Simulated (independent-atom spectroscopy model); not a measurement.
Simulated microprobe data: single-scattering Monte Carlo (8000 tracks, Dirac elastic cross sections, Joy-Luo stopping), k-ratios against notional pure-element standards, absorption on the way out, no fluorescence or Coster-Kronig feeding. H to Be give no line.

Task: At 20 keV and take-off angle 40° a compound of density 6.838 g/cm³ gives the k-ratios Ce Lα 0.477, Ga Kα 0.514. It holds only these elements. What is its simplest formula?

Result: The composition follows by iterating the matrix correction: CeGa₂, with mass fractions Ce 50.1 %, Ga 49.9 %. The matrix corrections, mass fraction over k-ratio, are Ce 1.05, Ga 0.97; the escaping fractions of the generated X-rays are Ce 0.90, Ga 0.95.

Run: 0.90 s of CPU time on 1 thread of Intel(R) Xeon(R) Processor @ 2.60GHz (shared host), peak memory 0.87 GiB. The time includes the standards where they had not yet been cached.
